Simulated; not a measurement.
# Property card for two-dimensional Zr$_{2}$F$_{2}$N

Zr₂F₂N:
```yaml
crystal:
  lattice:
    - [3.28146, 0.00000, 0.00000]
    - [-1.64073, 2.84182, 0.00000]
    - [0.00000, 0.00000, 36.00000]
  atoms:
    - { symbol: F, position: [0.33333, 0.66667, 0.43140] }
    - { symbol: Zr, position: [0.66667, 0.33333, 0.46782] }
    - { symbol: N, position: [0.00000, 0.00000, 0.50000] }
    - { symbol: Zr, position: [0.33333, 0.66667, 0.53218] }
    - { symbol: F, position: [0.66667, 0.33333, 0.56860] }
```
The layer is periodic in x and y and isolated along z.

Method: DFT-r²SCAN+D4 with PAW potentials. Lattice and atoms are relaxed at this level; other levels are named.

### Structure

```
Quantity                                     Value
-------------------------------------  -----------
In-plane lattice                       a = 3.281 Å
Distance between the outermost nuclei       4.94 Å
```

### Electronic structure

```
Quantity                        Result
----------------------------  --------
Electronic character          metallic
Work function                  3.41 eV
Gap with spin–orbit coupling      none
```

### Charges

```
Property                             Result
-------------  ----------------------------
Bader charges  F -0.83, Zr +1.84, N -2.03 e
```

Space group P-3m1 (M2XT2 MXene (fcc sites)-type). The layer was typed in or built on a layer type; whether it exists free-standing was not checked. The cell was relaxed with r²SCAN+D4 under the symmetry of its start; whether a distortion lowers the energy is not shown. The workflow began spin-polarised and lost its moments. Spin–orbit coupling is left out wherever it is not named.

Potentials: the later of the program's two PAW sets.
